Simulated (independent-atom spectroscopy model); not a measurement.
# Core-loss edges of SrSnP

Material: SrSnP, density 4.571 g/cm³ (from a DFT-relaxed cell). Simulated for a thin specimen: atoms × partial cross section (first Born approximation, Dirac-Hartree-Slater continuum), single scattering, no white lines or giant resonances. The tabulated P 2p energy lies about 5 eV above that of elemental phosphorus, near the values of phosphates. Listed are K, p, d and f edges from 35 to 3200 eV; where a pair is split by more than 0.35 of the window only the lower edge is given, and overlap of windows is ignored.

Input settings:

```yaml
task: "eels"
elements: ["Sr", "Sn", "P"]
counts: [1, 1, 1]
density: 4.571   # g/cm^3
beam_energy: 80   # keV
collection_angle: 10   # mrad
window: 100   # eV
```

Conditions: 80 keV beam, collection semi-angle 10 mrad, window 100 eV.

```
edge (eV)  assignment  relative intensity  cross section (b)
       84     Sn N2,3                28.6              23100
      134     Sr M4,5                89.6              72300
      135      P L2,3               100.0              80700
      270     Sr M2,3                 7.4               6000
      485     Sn M4,5                13.1              10600
      715       Sn M3                0.75                601
     1940       Sr L3               0.072               58.1
     2146         P K               0.022               18.0
```
